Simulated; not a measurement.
TaS2:
Space group R3m, hexagonal axes (No. 160); a = b = 3.2999 Å, c = 17.8744 Å, α = β = 90.00°, γ = 120.00°

```tsv
atom	site	symmetry	x	y	z
Ta	3a	3m	0.0000	0.0000	0.8333
S	3a	3m	0.0000	0.0000	0.4122
S	3a	3m	0.0000	0.0000	0.5875
```
(The calculation used a cell of 3 atoms; values per cell refer to that cell.)

Relaxed at zero pressure with DFT-PBE+D3(BJ) with PAW potentials.

Task: The volume is lowered by 3 % and shape and atoms relax at that volume. What pressure results, and how do the axes share the change?

Result: 1.6 GPa; a -0.5 %, b -0.5 %, c -2.1 %; the energy rises by 3 meV/atom.

Task: Give the new structure.

Result: 
Space group R3m, hexagonal axes (No. 160); a = 3.284 Å, b = 3.284 Å, c = 17.505 Å, α = 90.00°, β = 90.00°, γ = 120.00°

| atom | site | symmetry | x | y | z |
|---|---|---|---|---|---|
| Ta | 3a | 3m | 0.0000 | 0.0000 | 0.8334 |
| S | 3a | 3m | 0.0000 | 0.0000 | 0.4102 |
| S | 3a | 3m | 0.0000 | 0.0000 | 0.5894 |

The phase is kept; no other phase was compared at this pressure.

The first step of the workflow began from a Materials Project structure, measured or hypothetical; the Crystallography Open Database copy checked does not list it. It is not the phase usual at ambient conditions (space group No. 164). Symmetry was held in the PBE+D3(BJ) relaxation; of distortions, only those at the zone centre were tested. No spin polarisation was allowed. Spin–orbit coupling is left out wherever it is not named.

Potentials: the later of the program's two PAW sets.
